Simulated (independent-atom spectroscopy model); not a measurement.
## X-ray reflectivity of Ir / MgO

Simulated: specular X-ray reflectivity by Parratt recursion with Névot-Croce roughness and Henke factors; no beam divergence or background; θ is the grazing angle of incidence, not 2θ. Photon energy 8047.8 eV; layers from the top.

```csv
layer,density (g/cm³),thickness (nm),roughness of its top (nm)
Ir,19.95,28.6,0.25
MgO,3.58,substrate,0.66
```

```
θ (°)  log₁₀ R
 0.08    -0.01
 0.11    -0.02
 0.14    -0.02
 0.17    -0.03
  0.2    -0.03
 0.23    -0.04
 0.26    -0.04
 0.29    -0.05
 0.32    -0.06
 0.35    -0.06
 0.38    -0.07
 0.41    -0.09
 0.44    -0.10
 0.47    -0.12
  0.5    -0.15
 0.53    -0.21
 0.56    -0.35
 0.59    -0.58
 0.62    -0.78
 0.65    -1.04
 0.68    -1.00
 0.71    -1.29
 0.74    -1.49
 0.77    -1.32
  0.8    -1.47
 0.83    -1.88
 0.86    -1.77
 0.89    -1.62
 0.92    -1.82
 0.95    -2.23
 0.98    -2.09
 1.01    -1.91
 1.04    -2.03
 1.07    -2.43
  1.1    -2.47
 1.13    -2.21
 1.16    -2.21
 1.19    -2.49
 1.22    -2.79
 1.25    -2.57
 1.28    -2.42
 1.31    -2.53
 1.34    -2.87
 1.37    -2.96
  1.4    -2.72
 1.43    -2.66
 1.46    -2.84
 1.49    -3.14
 1.52    -3.10
 1.55    -2.90
 1.58    -2.90
 1.61    -3.10
 1.64    -3.34
 1.67    -3.24
  1.7    -3.10
 1.73    -3.13
 1.76    -3.33
 1.79    -3.50
 1.82    -3.39
 1.85    -3.29
```

The reflectivity stays below one half from 0.56° on. Away from its ends the grid shows 10 minima deeper than 0.02 in log₁₀ R, and log₁₀ R is -3.3 at 1.85°.
